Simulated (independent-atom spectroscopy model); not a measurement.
**X-ray reflectivity of La₂O₃ / SiO₂**

Calculated: specular X-ray reflectivity by Parratt recursion with Névot-Croce roughness and Henke factors; no beam divergence or background; θ is the grazing angle of incidence, not 2θ. Photon energy 17479.3 eV; layers from the top.

| layer | density (g/cm³) | thickness (nm) | roughness of its top (nm) |
| --- | --- | --- | --- |
| La₂O₃ | 5.95 | 2.45 | 0.3 |
| SiO₂ | 2.2 | substrate | 0.33 |

(θ (°), log₁₀ R): (0.100, -0.20), (0.150, -1.16), (0.200, -1.54), (0.250, -1.82), (0.300, -2.07), (0.350, -2.30), (0.400, -2.52), (0.450, -2.75), (0.500, -2.98), (0.550, -3.23), (0.600, -3.49), (0.650, -3.79), (0.700, -4.12), (0.750, -4.49), (0.800, -4.88), (0.850, -5.13), (0.900, -5.11), (0.950, -5.00), (1.000, -4.92), (1.050, -4.89), (1.100, -4.89), (1.150, -4.94), (1.200, -5.01), (1.250, -5.12), (1.300, -5.24), (1.350, -5.40), (1.400, -5.59), (1.450, -5.81), (1.500, -6.06), (1.550, -6.34), (1.600, -6.64), (1.650, -6.87), (1.700, -6.96), (1.750, -6.93), (1.800, -6.87), (1.850, -6.84), (1.900, -6.84), (1.950, -6.87), (2.000, -6.94), (2.050, -7.03)

The reflectivity stays below one half from 0.15° on. Away from its ends the grid shows 2 minima deeper than 0.02 in log₁₀ R, and log₁₀ R is -7.0 at 2.05°.
